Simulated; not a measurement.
Relaxed candidate structures of TaP:

**A**
```
CELL_PARAMETERS angstrom
      5.26514     3.03983     1.09915
     -5.26514     3.03983     1.09915
      0.00000    -6.07966     1.09915
ATOMIC_POSITIONS crystal
  Ta 0.30080 0.00279 0.00279
  Ta 0.00279 0.30080 0.00279
  Ta 0.00279 0.00279 0.30080
  P  0.39430 0.70627 0.70627
  P  0.70627 0.39430 0.70627
  P  0.70627 0.70627 0.39430
```

**B**
```cif
data_P2Ta2
_chemical_formula_sum 'P2 Ta2'
_space_group_name_H-M_alt 'P 1'
_space_group_IT_number 1
_cell_length_a 4.41346
_cell_length_b 4.41346
_cell_length_c 4.41346
_cell_angle_alpha 60.000
_cell_angle_beta 60.000
_cell_angle_gamma 60.000
loop_
_space_group_symop_operation_xyz
  'x, y, z'
loop_
_atom_site_label
_atom_site_type_symbol
_atom_site_fract_x
_atom_site_fract_y
_atom_site_fract_z
_atom_site_occupancy
P1 P 0.25000 0.25000 0.25000 1
P2 P 0.00000 0.00000 0.00000 1
Ta1 Ta 0.50000 0.50000 0.50000 1
Ta2 Ta 0.75000 0.75000 0.75000 1
```

**C**
```cif
data_P3Ta3
_chemical_formula_sum 'P3 Ta3'
_space_group_name_H-M_alt 'P 1'
_space_group_IT_number 1
_cell_length_a 3.26593
_cell_length_b 3.26593
_cell_length_c 10.00870
_cell_angle_alpha 90.000
_cell_angle_beta 90.000
_cell_angle_gamma 120.000
loop_
_space_group_symop_operation_xyz
  'x, y, z'
loop_
_atom_site_label
_atom_site_type_symbol
_atom_site_fract_x
_atom_site_fract_y
_atom_site_fract_z
_atom_site_occupancy
P1 P 0.00000 0.00000 0.83425 1
P2 P 0.66667 0.33333 0.50000 1
P3 P 0.00000 0.00000 0.16575 1
Ta1 Ta 0.33333 0.66667 0.00000 1
Ta2 Ta 0.33333 0.66667 0.66736 1
Ta3 Ta 0.33333 0.66667 0.33264 1
```

**Question.** Rank these by energy per atom (lowest first), as PBEsol (plane waves to 420 eV, PAW, scalar-relativistic) gives it.

**Answer.** C (reference), A (+0.54 eV/atom), B (+1.04 eV/atom)

The lowest structure calculated, I4₁md, tI8, is not among these; it lies 0.06 eV/atom below the lowest of them. Probably no minimum, since a slightly shaken restart fell lower: R3m, hR6, AFLOW prototype AB_hR6_160_b_b (B13, as in NiS) (by 0.60 eV/atom, to P-6m2). 3 runs with a doubtful electronic state, a coarser numerical grid, an end not at rest or a source that can't be used are left out. Each run could gain symmetry but not lose that of its start, so entries can be saddle points. All of these are generated cells (placed on structure types, drawn at random, substituted or restacked) that were not matched to a known phase here. The real structure of this composition may not be among these. Energies are at zero temperature and pressure, without zero-point motion. No spin polarisation in the result.
